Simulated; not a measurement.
TaS2:
```yaml
crystal:
  lattice:
    - [1.64631, 0.95050, 5.92874]
    - [-1.64631, 0.95050, 5.92874]
    - [0.00000, -1.90099, 5.92874]
  atoms:
    - { symbol: Ta, position: [0.00000, 0.00000, 0.00000] }
    - { symbol: S, position: [0.75297, 0.75297, 0.75297] }
    - { symbol: S, position: [0.24703, 0.24703, 0.24703] }
```

Relaxed with LDA. Special points in fractions of this cell's reciprocal vectors: Γ (0.000, 0.000, 0.000); T (0.500, 0.500, 0.500); H2 (0.816, 0.184, 0.500); H0 (0.500, -0.184, 0.184); L (0.500, 0.000, 0.000); S0 (0.342, -0.342, 0.000); S2 (0.658, 0.000, 0.342); F (0.500, 0.000, 0.500).

List the band energies nearest the Fermi level at these points for the unnamed program at the LDA with spin–orbit coupling level (PAW).

In eV from the Fermi level; about four levels below and three above (degenerate sets whole), none deeper than 8.9 eV; points with the same levels are listed once.

| k | below | above |
|---|---|---|
| Γ | -0.33 -0.33 -0.13 -0.13 | 0.20 0.20 0.33 0.33 |
| T | -0.64 -0.64 -0.50 -0.50 | 0.20 0.20 0.25 0.25 |
| H2 | -3.44 -3.44 -2.87 -2.87 | 1.21 1.21 1.45 1.45 |
| L | -1.58 -1.58 -0.93 -0.93 | 2.76 2.76 3.51 3.51 |
| S0 | -3.55 -3.55 -2.90 -2.90 | 1.20 1.20 1.71 1.71 |
| F | -1.91 -1.91 -1.48 -1.48 | 2.77 2.77 3.36 3.36 |

Space group R-3m. The workflow started from a Materials Project entry (that database holds measured and hypothetical structures alike); the Crystallography Open Database files this formula in space group No. 166, but the cells were not matched. It is not the phase usual at ambient conditions. The cell was relaxed with LDA under the symmetry of its start; whether a distortion lowers the energy is not shown. No spin polarisation was allowed. A crystal of weakly bound layers computed without a dispersion correction: the cell and the soft elastic constants depend strongly on that. With an odd number of electrons in the cell and no spin polarisation, the count alone makes it a metal.

Potentials: the later of the program's two PAW sets.
